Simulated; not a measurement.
Consider the following.

YbPd:
```
CELL_PARAMETERS angstrom
      3.46375     0.00000     0.00000
      0.00000     3.46375     0.00000
      0.00000     0.00000     3.46375
ATOMIC_POSITIONS crystal
  Pd 0.00000 0.00000 0.00000
  Yb 0.50000 0.50000 0.50000
```
Starting moments (μB, in the order of the atoms Pd Yb): 0.0 0.3.

This is the r²SCAN-relaxed structure.

Q: All from DFT-r²SCAN with PAW potentials, unless another level is named. Predict the formation energy from the elements (no fitted shifts).

A: -80 kJ/mol of atoms.

Q: And the density of states at the Fermi level?

A: 2.6 states/eV per atom (mean over ±0.08 eV).

Space group Pm-3m (CsCl type). The workflow started from an entry of the Crystallography Open Database (COD). Whether it is the stable phase at ambient conditions was not checked. Symmetry was held in the r²SCAN relaxation; its stability against distortions is not shown here. Magnetic state: ferromagnetic, the only order run, not a proven ground state. The 4f shell is in the valence, and the state reached may lie above the lowest one. Other orbital occupations within this spin state were not tried. No Hubbard U is applied. The references are the lowest solids computed at this level, not always the standard phases. Scalar-relativistic: spin–orbit coupling is off unless named, which matters more the heavier the elements.

Potentials: the later of the program's two PAW sets.
